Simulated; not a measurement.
Input file for the program:

Input:
```yaml
crystal:
  lattice:
    - [0.0, 2.3853770728, 2.3853770728]
    - [2.3853770728, 0.0, 2.3853770728]
    - [2.3853770728, 2.3853770728, 0.0]
  atoms:
    - { symbol: Yb, position: [0.0, 0.0, 0.0] }
    - { symbol: O, position: [0.5, 0.5, 0.5] }
kpoints:
  mp_grid: { grid: [15, 15, 15] }
hamiltonian:
  xc: r2scan
  pseudopotentials: { kind: paw }
scf:
  occupations: { method: gaussian, width: 0.05 }
checkpoint: { read: metal.run }
output: { bader: true, populations: true }
```

Output (shortened):

```
Yb: projections on atomic orbitals take those of the free atom [Kr 4d10] 4f14 5s2 5p6 5d0 6s2, of charge +0.00 (hamiltonian.pseudopotentials.projection_atoms) …
Pseudopotential: Yb, paw, valence charge 24
Pseudopotential: O, paw, valence charge 6
Functional definition: r2SCAN
Crystal: 2 atoms, lattice volume = 27.146 Å³
Basis set: ecut = 500 eV, 701 PW (Γ), exchange–correlation on 100×100×100 points (64 copies of the dense FFT grid, shifted against one another)
Bands: 23, of which v1, the nominal top of the filled ones, is band 15 counted from 1 (14 counted from 0)
Symmetry: 48 space group operations
Space group: Fm-3m (ITA 225), of the structure as read, at distance tolerance 3.0e-5 Å
k-points: 120 of 3375
Stability of the state it starts from, as read at its close in the unpolarized treatment …
iter 1 solved again at ethr=1.82e-8 eV; its pass at ethr=3.10e-3 eV (dr2=5.46e-6 eV) is discarded
SCF iter   1: F=—  HF=-14378.171065 eV  |F-HF|=—  |Δ(HF+E_count)|=         —  Δρ=8.55e-7  dr2=1.37e-10  dr2_τ=3.83e-11  ethr=1.82e-8  ⟨swp⟩=4.7  Hψ=24141  notcnv=0
preconditioner: auto → Kerker (q_TF=auto, 2.774 Å⁻¹)
SCF iter   2: F=-14378.171064 eV  HF=-14378.171064 eV  |F-HF|=2.68e-9  |Δ(HF+E_count)|=   4.33e-7  Δρ=2.41e-6  dr2=1.13e-9  dr2_τ=2.75e-11  ethr=1.00e-12  ⟨swp⟩=8.2  Hψ=14499  notcnv=0
SCF 1 converged in 2 iterations: F = -14378.171064 eV  dr2 = 1.13e-9
SCF converged after 2 iterations
Free energy (F): -14378.171064 eV
Harris-Foulkes:  -14378.171064 eV  (|F-HF|=2.68e-9)
Internal energy: -14378.169852 eV  (E = F + TS)
E sigma→0 (E₀):  -14378.170458 eV
Entropy (-TS):   -0.001212 eV (-0.606 meV/atom)
Fermi energy:    17.832699 eV
--- Per-component energies (eV) ---
  E_band       = 196.422604
  E_kinetic    = 539.635182
  E_local      = -5379.305024  (includes V_loc(G=0)·N_el)
  E_nonlocal   = 587.607033
  E_hartree    = 2340.774999
  E_xc         = -238.339584
  E_vxc        = -340.535254  (∫ρ·V_xc dr)
  E_paw        = -7521.121139  (= ΣΔE_a)
  E_vpaw       = 86.453825  (= ΣTr[D̂ρ^β])
  E_aug_tail   = 0.000963  (compensation charges beyond the density's cutoff)
  E_vtau       = 21.019057  (kinetic-family band-sum trace: ∫τ·v_τ [+ j·A + Jᵃ·Aᵃ] dr)
  E_ewald      = -4708.239547
  E_core_change = 0.817265  (= ΣΔE_core)
  E_smearing   = -0.001212  (= −TS)
  E_closure    =  0.000000  (closes the sum)
  Σ components = -14378.171064   (vs F -14378.171064, Δ=0.00e0)
  [band-id]    e_kinetic+e_local+e_nonlocal+2·e_hartree+e_vxc+e_vpaw+e_augmentation_tail+e_vtau = 196.425780   (vs E_band 196.422604, Δ=3.18e-3)
--- Band table (eV; the first three rows and the last of 120) ---
  k-point 0: bands = ["-35.3197", "-6.7863", "-6.7863", "-6.7863", "-3.5993", "12.8218", "12.8218", "12.8218", "17.2833", "17.5840", "17.5840", "17.5840", "17.8487", "17.8487", "17.8487", "17.9324", "20.5105", "20.5105", "20.5105", "23.1791", "23.1791", "28.8383", "42.4961"]
  k-point 1: bands = ["-35.3167", "-6.8814", "-6.7897", "-6.7897", "-3.5003", "12.6418", "12.7606", "12.7606", "17.2812", "17.5707", "17.5707", "17.5843", "17.7925", "17.8246", "17.8246", "18.2226", "20.4933", "20.6314", "20.6314", "23.3434", "23.3434", "29.1707", "41.2959"]
  k-point 2: bands = ["-35.3084", "-7.1245", "-6.7994", "-6.7994", "-3.2464", "12.1912", "12.5929", "12.5929", "17.2773", "17.5365", "17.5365", "17.5852", "17.7288", "17.7665", "17.7665", "18.9088", "20.4754", "20.9776", "20.9776", "23.8049", "23.8049", "30.0858", "39.2717"]
  k-point 119: bands = ["-35.2296", "-7.4889", "-7.4145", "-7.2664", "-2.7750", "11.4637", "12.2437", "12.2493", "17.3702", "17.3844", "17.4698", "17.4763", "17.5525", "17.5692", "17.5774", "20.3021", "20.9822", "24.1534", "26.3859", "26.9493", "27.8627", "30.7708", "31.1998"]
--- Löwdin populations: 2 sites ---
  site symbol       q [e]
     0     Yb     23.4641
     1      O      6.5042
  spilling = 0.001055 (of n_electrons = 30.000000)
--- Bader charges: 2 sites ---
  site symbol  charge [e]  shift [e]
     0     Yb      1.5170     0.0002
     1      O     -1.5170     0.0002
  shift: an alarm, by how much a part of what the PAW files miss would move the charge. Where it is large, compare
  with a run on PAW files of another source; a small one proves nothing
  estimated error of the sums over rays = 2.0e-4 e
```

Cost: around 40 core-seconds (rough) on shared cores.

The workflow started from an entry of the Crystallography Open Database (COD). Whether it is the stable phase at ambient conditions was not checked. The cell was relaxed with r²SCAN under the symmetry of its start; its stability against distortions is not shown here. The run is not spin-polarised. The 4f shell is in the valence. No Hubbard U is applied. The Fermi level lies just below the top of the 4f bands at Γ, so this run is metallic. YbO, with closed-shell Yb²⁺ (4f¹⁴), is in fact a semiconductor: without a U, the 4f levels come out too high. Scalar-relativistic: spin–orbit coupling is off unless named, which matters more the heavier the elements.

Potentials: the later of the program's two PAW sets.

The program is a plane-wave DFT code.
